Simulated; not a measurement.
Input file of a DFT run on Cm2SeO2 with the program:

```yaml
crystal:
  lattice:
    - [4.1973085486, 0.0, 0.0]
    - [-2.0986542742, 3.6349758306, 0.0]
    - [0.0, 0.0, 7.1490317672]
  atoms:
    - { symbol: Cm, position: [0.3333333333, 0.6666666667, 0.28], spin: 7.0 }
    - { symbol: Cm, position: [0.6666666667, 0.3333333333, 0.72], spin: 7.0 }
    - { symbol: O, position: [0.3333333333, 0.6666666667, 0.63] }
    - { symbol: O, position: [0.6666666667, 0.3333333333, 0.37] }
    - { symbol: Se, position: [0.0, 0.0, 0.0] }
basis:
  ecutwfc: 420
  ecutrho_ratio: 4
kpoints:
  mp_grid: { grid: [6, 6, 4] }
hamiltonian:
  xc: pbesol
scf:
  occupations: { method: gaussian, width: 0.05 }
output:
  forces: true
  stress: true
  eigenvalues: true
  populations: true
magnetization:
  spin_polarized: true
```

The start was a prototype's sites filled with these elements, not a measured cell.

**Question.** What will the run give?

**Answer.** Pressure -15.3 GPa, gap on the mesh 1.29 eV, site spin moments Cm 6.48 μB, largest force component 1.474 eV/Å (PBEsol, scalar-relativistic).

Output, machine lines left out:

```
Pseudopotentials: kind: paw
Pseudopotential: Cm, paw, valence charge 18, recommended cutoff 420 eV (normal), Cm.paw
Pseudopotential: O, paw, valence charge 6, recommended cutoff 420 eV (normal), O.paw
Pseudopotential: Se, paw, valence charge 16, recommended cutoff 420 eV (normal), Se.paw
Crystal: 5 atoms, lattice volume = 109.074 Å³
Basis set: ecut = 420 eV, 2057 PW (Γ), exchange–correlation on 60×60×96 points (8 copies of the dense FFT grid, shifted against one another)
Bands: 47, of which v1, the nominal top of the filled ones, is band 32 counted from 1 (31 counted from 0)
Symmetry: 12 space group operations
Space group: P-3m1 (ITA 164), of the structure as read, at distance tolerance 4.8e-5 Å
Magnetic group: BNS 164.85 (UNI 1315), of the structure as read, at distance tolerance 4.8e-5 Å
k-points: 24 of 144
Initial density: superposition of atomic densities (chi_scale 0.1, normalization cell, long waves kept (reshape's long-wave potential 0.28 eV rms))
Starting moments: Σ|m| = 14 μB on 2 of 5 sites
Initial wavefunctions: pseudopotential atomic-orbital guess
Functional: x = pbesol(κ = 0.804, μ = 0.12346), c = pbesol(β = 0.046)
```

```
SCF iter   1: F=—  HF=-38544.234308 eV  |F-HF|=—  |Δ(HF+E_count)|=         —  Δρ=5.80e-2 (↑5.80e-2 ↓5.24e-2)  dr2=1.49e1  dr2_m=9.10e-2  M=14.000 μB ∫|m|=14.001 μB
Mixer restart at iter 1: flushing history
SCF iter   2: F=—  HF=-38542.120050 eV  |F-HF|=—  |Δ(HF+E_count)|=    2.11e0  Δρ=2.15e-2 (↑2.15e-2 ↓1.58e-2)  dr2=1.95e0  dr2_m=3.69e-2  M=14.000 μB ∫|m|=14.001 μB
SCF iter   3: F=—  HF=-38541.801208 eV  |F-HF|=—  |Δ(HF+E_count)|=   3.19e-1  Δρ=1.13e-2 (↑1.13e-2 ↓9.63e-3)  dr2=6.33e-1  dr2_m=7.21e-3  M=14.000 μB ∫|m|=14.001 μB
SCF iter   4: F=—  HF=-38541.630730 eV  |F-HF|=—  |Δ(HF+E_count)|=   1.70e-1  Δρ=3.24e-3 (↑3.24e-3 ↓3.17e-3)  dr2=6.54e-2  dr2_m=2.69e-4  M=14.000 μB ∫|m|=14.000 μB
SCF iter   5: F=—  HF=-38541.640907 eV  |F-HF|=—  |Δ(HF+E_count)|=   1.02e-2  Δρ=1.52e-3 (↑1.34e-3 ↓1.52e-3)  dr2=1.40e-2  dr2_m=1.45e-4  M=14.000 μB ∫|m|=14.000 μB
SCF iter   6: F=—  HF=-38541.644944 eV  |F-HF|=—  |Δ(HF+E_count)|=   4.04e-3  Δρ=5.60e-4 (↑5.60e-4 ↓4.45e-4)  dr2=9.51e-4  dr2_m=1.34e-4  M=14.000 μB ∫|m|=14.000 μB
SCF iter   7: F=—  HF=-38541.645549 eV  |F-HF|=—  |Δ(HF+E_count)|=   6.05e-4  Δρ=2.18e-4 (↑2.18e-4 ↓1.65e-4)  dr2=1.96e-4  dr2_m=1.96e-6  M=14.000 μB ∫|m|=14.000 μB
SCF iter   8: F=—  HF=-38541.645636 eV  |F-HF|=—  |Δ(HF+E_count)|=   8.64e-5  Δρ=9.95e-5 (↑9.19e-5 ↓9.95e-5)  dr2=3.74e-5  dr2_m=4.45e-6  M=14.000 μB ∫|m|=14.000 μB
SCF iter   9: F=—  HF=-38541.645530 eV  |F-HF|=—  |Δ(HF+E_count)|=   1.05e-4  Δρ=4.29e-5 (↑2.95e-5 ↓4.29e-5)  dr2=6.61e-6  dr2_m=4.81e-7  M=14.000 μB ∫|m|=14.000 μB
SCF iter  10: F=—  HF=-38541.645539 eV  |F-HF|=—  |Δ(HF+E_count)|=   8.28e-6  Δρ=8.63e-6 (↑6.78e-6 ↓8.63e-6)  dr2=1.83e-7  dr2_m=2.59e-8  M=14.000 μB ∫|m|=14.000 μB
SCF iter  11: F=-38541.645539 eV  HF=-38541.645539 eV  |F-HF|=1.94e-8  |Δ(HF+E_count)|=   1.91e-7  Δρ=4.80e-6 (↑4.80e-6 ↓1.96e-6)  dr2=3.59e-8  dr2_m=3.64e-9  M=14.000 μB ∫|m|=14.000 μB
```

```
SCF 1 converged in 11 iterations: F = -38541.645539 eV  dr2 = 3.59e-8
SCF converged after 11 iterations
Magnetization: 14.0000 μB (39.0000 up, 25.0000 down)
Absolute magnetization: 14.0004 μB (∫|ρ↑−ρ↓|, with the PAW one-centre terms)
Per-site moments (μB) at R_I (Å): [(6.47723, 1.03214), (6.47723, 1.03214), (0.02234, 1.03214), (0.02234, 1.03214), (0.01642, 1.29655)]
Free energy (F): -38541.645539 eV
E sigma→0 (E₀):  -38541.645539 eV
Fermi energy:    10.681893 eV
--- Per-component energies (eV) ---
  E_band       = -406.467676
  E_kinetic    = 1165.192328
  E_local      = -6859.048919  (includes V_loc(G=0)·N_el)
  E_nonlocal   = 1080.666903
  E_hartree    = 2844.437397
  E_xc         = -593.669236
  E_vxc        = -662.050291  (∫ρ·V_xc dr)
  E_paw        = -29589.911058  (= ΣΔE_a)
  E_vpaw       = -820.099462  (= ΣTr[D̂ρ^β])
  E_aug_tail   = 0.004191  (compensation charges beyond the density's cutoff)
  E_ewald      = -6590.899448
  E_core_change = 1.582303  (= ΣΔE_core)
  E_smearing   =  0.000000  (= −TS)
--- Forces (eV/Å), atoms counted from 1 ---
  atom   1  Cm     0.00000000     0.00000000     1.47444076
  atom   2  Cm     0.00000000     0.00000000    -1.47444076
  atom   3  O      0.00000000     0.00000000    -0.23576903
  atom   4  O      0.00000000     0.00000000     0.23576903
  atom   5  Se     0.00000000     0.00000000     0.00000000
--- Stress (GPa, compression-positive) ---
      -15.915125       0.000000       0.000000
        0.000000     -15.915125       0.000000
        0.000000       0.000000     -14.088094
  P = ⅓ Tr σ = -15.3061 GPa (-153.061 kbar)
--- Löwdin populations: 5 sites ---
  site symbol       q [e]    m [muB]
     0     Cm     17.1781     6.9659
     1     Cm     17.1781     6.9659
     2      O      6.5907     0.0190
     3      O      6.5907     0.0190
     4     Se     16.3429     0.0158
```

It took of the order of 29 core-seconds on a shared host.

Semilocal functionals without a U place occupied f levels too high and empty ones too low, so gaps that touch them come out too small. For elements this heavy, spin–orbit coupling would shift levels and gaps; it isn't included here. The program warned that another magnetic order may lie lower. Site moments are of spin, integrated over atomic spheres. Only parallel moments were tried, so the real magnetic order may be another.
